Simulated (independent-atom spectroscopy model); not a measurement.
# X-ray reflectivity of Nb₂O₅ / Al₂O₃

Calculated: specular X-ray reflectivity by Parratt recursion with Névot-Croce roughness and Henke factors; no beam divergence or background; θ is the grazing angle of incidence, not 2θ. Photon energy 8047.8 eV; layers from the top.

| layer | density (g/cm³) | thickness (nm) | roughness of its top (nm) |
| --- | --- | --- | --- |
| Nb₂O₅ | 4.59 | 20.2 | 0.48 |
| Al₂O₃ | 3.95 | substrate | 0.8 |

| θ (°) | log₁₀ R |
| --- | --- |
| 0.1 | -0.01 |
| 0.15 | -0.02 |
| 0.2 | -0.03 |
| 0.25 | -0.06 |
| 0.3 | -0.33 |
| 0.35 | -1.04 |
| 0.4 | -1.46 |
| 0.45 | -1.65 |
| 0.5 | -1.97 |
| 0.55 | -2.24 |
| 0.6 | -2.34 |
| 0.65 | -2.49 |
| 0.7 | -2.72 |
| 0.75 | -2.89 |
| 0.8 | -2.95 |
| 0.85 | -3.06 |
| 0.9 | -3.25 |
| 0.95 | -3.39 |
| 1 | -3.44 |
| 1.05 | -3.53 |
| 1.1 | -3.68 |
| 1.15 | -3.82 |
| 1.2 | -3.88 |
| 1.25 | -3.94 |
| 1.3 | -4.07 |
| 1.35 | -4.20 |
| 1.4 | -4.27 |
| 1.45 | -4.33 |
| 1.5 | -4.43 |
| 1.55 | -4.55 |
| 1.6 | -4.63 |
| 1.65 | -4.69 |
| 1.7 | -4.78 |
| 1.75 | -4.89 |
| 1.8 | -4.98 |
| 1.85 | -5.04 |
| 1.9 | -5.12 |
| 1.95 | -5.22 |
| 2 | -5.32 |
| 2.05 | -5.39 |

The reflectivity stays below one half from 0.3° on. Away from its ends the grid shows no minima deeper than 0.02 in log₁₀ R, and log₁₀ R is -5.4 at 2.05°.
